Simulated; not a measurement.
The following input was run with an electronic-structure code.

```yaml
crystal:
  lattice:
    - [6.1353307374, 0.0, 0.0]
    - [0.0, 6.1353307374, 0.0]
    - [0.0, 0.0, 3.7108219465]
  atoms:
    - { symbol: Cd, position: [0.0, 0.0, 0.0] }
    - { symbol: Cd, position: [0.0, 0.5, 0.0] }
    - { symbol: Cd, position: [0.5, 0.0, 0.0] }
    - { symbol: Cd, position: [0.5, 0.5, 0.0] }
    - { symbol: Pd, position: [0.25, 0.25, 0.5] }
    - { symbol: Pd, position: [0.25, 0.75, 0.5] }
    - { symbol: Pd, position: [0.75, 0.25, 0.5] }
    - { symbol: Pd, position: [0.75, 0.75, 0.5] }
basis:
  ecutwfc: 420
kpoints:
  mp_grid: { grid: [6, 6, 8] }
hamiltonian:
  xc: pbe
scf:
  occupations: { method: gaussian, width: 0.1 }
output:
  forces: true
  stress: true
  eigenvalues: true
```

Launched with
```bash
dft run input.yaml --threads 2 --pin off --max-ram 5120MiB --backend cpu --events-out ev --progress --plain --runs-dir out
```

Computed with an electronic-structure code, DFT PBE, scalar-relativistic, plane waves, PAW.

From the run's log, abridged:

```
Pseudopotentials: kind: paw
Pseudopotential: Cd, paw, valence charge 20, recommended cutoff 420 eV (normal)
Pseudopotential: Pd, paw, valence charge 18, recommended cutoff 420 eV (normal)
Functional definition: PBE
Crystal: 8 atoms, lattice volume = 139.684 Å³
Basis set: ecut = 420 eV, 2721 PW (Γ), exchange–correlation on 90×90×50 points (8 copies of the dense FFT grid, shifted against one another)
Bands: 92, of which v1, the nominal top of the filled ones, is band 76 counted from 1 (75 counted from 0)
Symmetry: 64 space group operations
Space group: P4/mmm (ITA 123), of the structure as read, at distance tolerance 5.2e-5 Å
k-points: 50 of 288
Initial density: superposition of atomic densities (neutral atoms: chi_scale 0, normalization atom), corrected by the library's trained network
Initial wavefunctions: pseudopotential atomic-orbital guess
Functional: x = pbe(κ = 0.804, μ = 0.21951497), c = pbe(β = 0.06672455)
SCF iter   1: F=—  HF=-60912.535130 eV  |F-HF|=—  |Δ(HF+E_count)|=         —  Δρ=3.73e-3  dr2=1.82e-2  ethr=1.77e-3  ⟨swp⟩=5.2  Hψ=15612  notcnv=0  defer=126
SCF iter   2: F=—  HF=-60912.534270 eV  |F-HF|=—  |Δ(HF+E_count)|=   8.59e-4  Δρ=1.84e-3  dr2=5.32e-3  ethr=1.20e-5  ⟨swp⟩=1.8  Hψ=5680  notcnv=0  defer=153
SCF iter   3: F=—  HF=-60912.533248 eV  |F-HF|=—  |Δ(HF+E_count)|=   1.02e-3  Δρ=3.11e-4  dr2=3.40e-4  ethr=3.50e-6  ⟨swp⟩=2.0  Hψ=5249  notcnv=0  defer=153
SCF iter   4: F=—  HF=-60912.533147 eV  |F-HF|=—  |Δ(HF+E_count)|=   1.01e-4  Δρ=1.16e-4  dr2=3.50e-5  ethr=2.24e-7  ⟨swp⟩=2.0  Hψ=5627  notcnv=0  defer=153
SCF iter   5: F=—  HF=-60912.533148 eV  |F-HF|=—  |Δ(HF+E_count)|=   1.51e-6  Δρ=3.73e-5  dr2=1.67e-6  ethr=2.30e-8  ⟨swp⟩=2.1  Hψ=6386  notcnv=0  defer=153
SCF iter   6: F=—  HF=-60912.533148 eV  |F-HF|=—  |Δ(HF+E_count)|=   9.55e-8  Δρ=1.21e-5  dr2=1.84e-7  ethr=1.10e-9  ⟨swp⟩=2.0  Hψ=7544  notcnv=0  defer=153
SCF iter   7: F=-60912.533148 eV  HF=-60912.533148 eV  |F-HF|=1.01e-8  |Δ(HF+E_count)|=   2.76e-8  Δρ=3.04e-6  dr2=1.80e-8  ethr=6.58e-11  ⟨swp⟩=8.5  Hψ=18410  notcnv=0
SCF 1 converged in 7 iterations: F = -60912.533148 eV  dr2 = 1.80e-8
SCF converged after 7 iterations
Free energy (F): -60912.533148 eV
Harris-Foulkes:  -60912.533148 eV  (|F-HF|=1.01e-8)
Internal energy: -60912.522894 eV  (E = F + TS)
E sigma→0 (E₀):  -60912.528021 eV
Entropy (-TS):   -0.010254 eV (-1.282 meV/atom)
Fermi energy:    17.405774 eV
--- Per-component energies (eV) ---
  E_band       = -2051.888132
  E_kinetic    = 4079.560241
  E_local      = -18268.203751  (includes V_loc(G=0)·N_el)
  E_nonlocal   = 1000.797501
  E_hartree    = 8174.339799
  E_xc         = -1384.842011
  E_vxc        = -1737.411403  (∫ρ·V_xc dr)
  E_paw        = -31332.432268  (= ΣΔE_a)
  E_vpaw       = -3475.302860  (= ΣTr[D̂ρ^β])
  E_aug_tail   = 0.000993  (compensation charges beyond the density's cutoff)
  E_ewald      = -23181.743397
  E_smearing   = -0.010254  (= −TS)
--- Forces (eV/Å), atoms counted from 1 ---
  atom   1  Cd     0.00000000     0.00000000     0.00000000
  atom   2  Cd     0.00000000     0.00000000     0.00000000
  atom   3  Cd     0.00000000     0.00000000     0.00000000
  atom   4  Cd     0.00000000     0.00000000     0.00000000
  atom   5  Pd     0.00000000     0.00000000     0.00000000
  atom   6  Pd     0.00000000     0.00000000     0.00000000
  atom   7  Pd     0.00000000     0.00000000     0.00000000
  atom   8  Pd     0.00000000     0.00000000     0.00000000
--- Stress (GPa, compression-positive) ---
        0.065797       0.000000       0.000000
        0.000000       0.065797       0.000000
        0.000000       0.000000       0.083436
  P = ⅓ Tr σ = 0.0717 GPa (0.717 kbar)
--- Band table (eV; the first three rows and the last of 50) ---
  k-point 0: bands = ["-85.1149", "-85.1136", "-85.1136", "-85.1123", "-66.7656", "-66.7617", "-66.7617", "-66.7578", "-46.1952", "-46.1952", "-46.1934", "-46.1934", "-46.1707", "-46.1707", "-46.1688", "-46.1688", "-46.1426", "-46.1405", "-46.1405", "-46.1386", "-32.5402", "-32.5371", "-32.5371", "-32.5352", "-32.5352", "-32.5302", "-32.5302", "-32.5292", "-32.4707", "-32.4707", "-32.4658", "-32.4658", "8.1125", "8.1319", "8.3167", "8.4661", "8.4661", "8.5354", "8.5354", "8.7139", "8.7139", "8.8420", "8.9761", "8.9761", "9.0354", "9.0354", "9.0889", "9.0889", "9.1053", "9.2339", "9.2339", "9.3052", "9.7052", "12.7302", "12.7302", "13.3908", "14.0108", "14.0562", "14.0562", "14.1060", "14.106 ...
  k-point 1: bands = ["-85.1149", "-85.1136", "-85.1136", "-85.1123", "-66.7656", "-66.7616", "-66.7616", "-66.7577", "-46.1952", "-46.1952", "-46.1934", "-46.1934", "-46.1707", "-46.1707", "-46.1688", "-46.1688", "-46.1428", "-46.1408", "-46.1408", "-46.1388", "-32.5413", "-32.5369", "-32.5369", "-32.5360", "-32.5360", "-32.5302", "-32.5302", "-32.5301", "-32.4707", "-32.4707", "-32.4657", "-32.4657", "8.1460", "8.1476", "8.3549", "8.4616", "8.4616", "8.5463", "8.5463", "8.6420", "8.6420", "8.9190", "8.9593", "8.9593", "9.0835", "9.0835", "9.0926", "9.0926", "9.2038", "9.2038", "9.3106", "9.3166", "9.7056", "12.9879", "12.9879", "13.3805", "13.5318", "13.5318", "13.9800", "14.1681", "14.168 ...
  k-point 2: bands = ["-85.1149", "-85.1136", "-85.1136", "-85.1123", "-66.7655", "-66.7616", "-66.7616", "-66.7577", "-46.1953", "-46.1953", "-46.1933", "-46.1933", "-46.1706", "-46.1706", "-46.1688", "-46.1688", "-46.1433", "-46.1414", "-46.1414", "-46.1394", "-32.5438", "-32.5378", "-32.5378", "-32.5364", "-32.5364", "-32.5323", "-32.5302", "-32.5302", "-32.4707", "-32.4707", "-32.4655", "-32.4655", "8.1862", "8.2273", "8.4454", "8.4454", "8.4482", "8.4866", "8.4866", "8.5740", "8.5740", "8.9190", "8.9190", "9.1018", "9.1018", "9.1146", "9.1331", "9.1331", "9.2075", "9.2075", "9.3236", "9.7066", "9.9398", "13.1431", "13.1431", "13.3505", "13.6578", "13.6578", "13.9053", "14.0945", "14.167 ...
  k-point 49: bands = ["-85.1136", "-85.1136", "-85.1136", "-85.1136", "-66.7615", "-66.7615", "-66.7615", "-66.7615", "-46.1821", "-46.1821", "-46.1821", "-46.1821", "-46.1818", "-46.1818", "-46.1818", "-46.1818", "-46.1422", "-46.1422", "-46.1422", "-46.1422", "-32.5409", "-32.5409", "-32.5409", "-32.5409", "-32.5006", "-32.5006", "-32.5006", "-32.5006", "-32.5005", "-32.5005", "-32.5005", "-32.5005", "8.6641", "8.6641", "8.6641", "8.6641", "8.8171", "8.8171", "8.8171", "8.8171", "8.8302", "8.8302", "8.8302", "8.8302", "8.8324", "8.8324", "8.8324", "8.8324", "9.1191", "9.1191", "9.1191", "9.1191", "12.5358", "12.5358", "12.5358", "12.5358", "13.9647", "13.9647", "13.9647", "13.9647", "14.4 ...
```

Self-consistency was reached.

The run took 9.9 s on 2 threads of Intel(R) Xeon(R) Platinum 8488C (Sapphire Rapids), on a shared host, peak memory 0.8 GiB.